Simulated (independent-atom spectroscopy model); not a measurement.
**X-ray reflectivity of La / Ag / PbS / In₂O₃ / GaAs**

Calculated: specular X-ray reflectivity by Parratt recursion with Névot-Croce roughness and Henke factors; no beam divergence or background; θ is the grazing angle of incidence, not 2θ. Photon energy 8047.8 eV; layers from the top.

```csv
layer,density (g/cm³),thickness (nm),roughness of its top (nm)
La,5.55,39.4,0.34
Ag,9.6,7.6,0.42
PbS,7.25,6.88,0.74
In₂O₃,6.86,1.69,0.56
GaAs,5.32,substrate,0.56
```

| θ (°) | log₁₀ R |
| --- | --- |
| 0.07 | -0.04 |
| 0.09 | -0.05 |
| 0.11 | -0.06 |
| 0.13 | -0.07 |
| 0.15 | -0.08 |
| 0.17 | -0.10 |
| 0.19 | -0.12 |
| 0.21 | -0.14 |
| 0.23 | -0.17 |
| 0.25 | -0.21 |
| 0.27 | -0.26 |
| 0.29 | -0.36 |
| 0.31 | -0.53 |
| 0.33 | -0.70 |
| 0.35 | -1.00 |
| 0.37 | -1.15 |
| 0.39 | -1.01 |
| 0.41 | -1.52 |
| 0.43 | -1.79 |
| 0.45 | -1.28 |
| 0.47 | -1.41 |
| 0.49 | -2.25 |
| 0.51 | -2.12 |
| 0.53 | -1.57 |
| 0.55 | -1.65 |
| 0.57 | -2.40 |
| 0.59 | -2.67 |
| 0.61 | -1.99 |
| 0.63 | -2.02 |
| 0.65 | -2.42 |
| 0.67 | -2.74 |
| 0.69 | -2.69 |
| 0.71 | -2.66 |
| 0.73 | -2.50 |
| 0.75 | -2.44 |
| 0.77 | -2.71 |
| 0.79 | -3.46 |
| 0.81 | -2.97 |
| 0.83 | -2.60 |
| 0.85 | -2.61 |
| 0.87 | -2.92 |
| 0.89 | -3.65 |
| 0.91 | -3.41 |
| 0.93 | -2.85 |
| 0.95 | -2.70 |
| 0.97 | -2.91 |
| 0.99 | -3.87 |
| 1.01 | -3.59 |
| 1.03 | -2.91 |
| 1.05 | -2.84 |
| 1.07 | -3.20 |
| 1.09 | -4.45 |
| 1.11 | -3.65 |
| 1.13 | -3.27 |
| 1.15 | -3.31 |
| 1.17 | -3.51 |
| 1.19 | -3.70 |
| 1.21 | -3.97 |
| 1.23 | -4.03 |
| 1.25 | -3.59 |

The reflectivity stays below one half from 0.29° on. Away from its ends the grid shows 10 minima deeper than 0.02 in log₁₀ R, and log₁₀ R is -3.6 at 1.25°. Above the critical angle this step would barely resolve the fastest fringes.
